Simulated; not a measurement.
Formation energies at 0 K from DFT-PBEsol with PAW potentials, against the elements in the same set-up, with no fitted corrections:

```tsv
phase	ΔH_f (eV/atom)
Sc2Al, P6_3/mmc (Sc on 2a, Sc on 2d, Al on 2c)	-0.353
ScAl2, cubic Laves (MgCu2 type)	-0.489
ScAl, CsCl type	-0.466
ScAl3, Cu3Au type	-0.471
```

### Question
Is ScAl3, Cu3Au type stable against these phases and the elements?

### Answer
The lowest competing mixture is 0.75 ScAl2 + 0.25 Al (fractions of atoms) at -0.367 eV/atom, so it lies 104 meV/atom below it and is stable within this set. The full set behind this holds at least three quarters of the ordered compounds of these elements in the selection from the Crystallography Open Database that was checked; others could change the result.

Standing as an ambient phase not checked: Sc2Al, P6_3/mmc (Sc on 2a, Sc on 2d, Al on 2c); ScAl2, cubic Laves (MgCu2 type); ScAl, CsCl type. All cells were relaxed under the symmetry of their starts (and spin orders); stability against distortions was not tested throughout. Rows with no word on spin ran without spin polarisation.

Potentials: the later of the program's two PAW sets.

Formation energies count from the lowest solids of the elements computed at the same level, not from gases.
